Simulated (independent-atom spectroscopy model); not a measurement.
Simulated ion backscattering from a thin film (Rutherford cross sections with L'Ecuyer screening, mean atomic weights, no energy loss or resonances); ideal resolution, and atoms about as light as the ion give no peak. Conditions: 2.3 MeV ⁴He ions, scattering angle 170°.

Problem. Which composition gives this spectrum?

```tsv
energy (keV)	relative intensity
2049	76.3
2132	100.0
```

In this model the signal per atom, relative to the largest, is 0.458 for the peak at 2049, 1.00 for the peak at 2132.

A. Ba₂Bi₃
B. Ba₅Bi₃
C. BaBi₅
D. BaBi₃

Solution. B. Assignments: 2049 Ba, 2132 Bi. Intensity over signal per atom gives Ba 76.3/0.458 ≈ 170, Bi 100.0/1.00 ≈ 100, in the ratio 5 : 3.
